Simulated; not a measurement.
What a change of settings does to a run on ScZn

The cell is COD entry 1527719, as deposited and not checked against the literature; nothing was relaxed.

First run: DFT, PBE, PAW with the program's default frozen-core files, fully relativistic files with spin-orbit coupling.

Command: `dft run input.yaml --threads 1 --pin off --max-ram 2048MiB --backend cpu --events-out ev --progress --plain --runs-dir out` The run took 11 s on 1 thread of Intel(R) Xeon(R) 6975P-C (Granite Rapids), with other jobs on the host.

```yaml
crystal:
  lattice:
    - [3.35, 0.0, 0.0]
    - [0.0, 3.35, 0.0]
    - [0.0, 0.0, 3.35]
  atoms:
    - { symbol: Sc, position: [0.0, 0.0, 0.0] }
    - { symbol: Zn, position: [0.5, 0.5, 0.5] }
kpoints:
  mp_grid: { grid: [10, 10, 10] }
  band_path:
    path:
      - [0.0, 0.0, 0.0]
      - [0.0, 0.5, 0.0]
      - [0.5, 0.5, 0.0]
      - [0.0, 0.0, 0.0]
      - [0.5, 0.5, 0.5]
      - [0.0, 0.5, 0.0]
      - [0.5, 0.5, 0.5]
      - [0.5, 0.5, 0.0]
    npoints: 5
scf:
  occupations: { method: fermi_dirac, width: 0.03 }
hamiltonian:
  xc: pbe
  pseudopotentials: { kind: paw_fr }
output:
  forces: true
  stress: true
  eigenvalues: true
  efg: { contact_densities: true }
magnetization:
  noncollinear: true
  spin_orbit: true
```

Result: converged; pressure 0.14 GPa; 8 SCF iterations.

Spin polarisation is left out, and whether a magnetic state lies lower isn't shown here.

The input is then changed:

```diff
@@ -22,7 +22,9 @@
 scf:
   occupations: { method: fermi_dirac, width: 0.03 }
+  lower_state_search: light
 hamiltonian:
   xc: pbe
   pseudopotentials: { kind: paw_fr }
+  hubbard: { sites: [{ species: Sc, l: d, u_eff: 6.0 }], double_counting: fll }
 output:
   forces: true
```

**Question.** What does the second run give?

**Answer.** It converged; pressure 8.19 GPa; 11 SCF iterations.
